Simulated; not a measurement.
**Question.** Monolayer Pd (flat triangular-type, P6/mmm in the vacuum cell, 1 atoms) is relaxed with PBE (plane waves, PAW). What in-plane lattice constant results?

**Answer.** a = 2.627 Å.

Electronic character: metallic. Work function: 6.07 eV. Gap with spin–orbit coupling: none.

The layer was typed in or built on a layer type; whether it exists free-standing was not checked. It is flat by the symmetry kept. Symmetry was held in the PBE relaxation; whether a distortion lowers the energy is not shown. The workflow began spin-polarised and lost its moments. The cell computed holds one atom, so no antiferromagnetic order was within reach. Spin–orbit coupling is left out wherever it is not named.

Potentials: the later of the program's two PAW sets.
